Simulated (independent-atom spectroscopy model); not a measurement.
Angle-resolved photoemission from 0.96 nm GaAs on MgO

Model calculation of the angle-resolved photoelectron peak ratio of a uniform film on a substrate, with effective attenuation lengths from TPP-2M inelastic mean free paths (nominal band gaps) corrected for elastic scattering by the single-scattering albedo, Dirac-Hartree-Slater cross sections, magic-angle geometry in the dipole approximation. Angles are from the surface normal. Film GaAs (4.96 g/cm³) on MgO (3.58 g/cm³), photon energy 1253.6 eV, peaks As 3p3/2 (film) and O 1s (substrate).

Attenuation lengths: 2.05 nm for the film peak in the film, 1.42 nm for the substrate peak in the film and 1.59 nm in the substrate.

The ratio is R = R∞·[1 − exp(−d/(L_f cos θ))]/exp(−d/(L_s cos θ)), with L_f and L_s the first two lengths and R∞ = 0.4198 the ratio of the bulk signals, which holds the third.

```csv
emission angle (°),film/substrate ratio
0,0.308
10,0.315
20,0.338
30,0.382
40,0.463
45,0.528
50,0.620
55,0.759
```
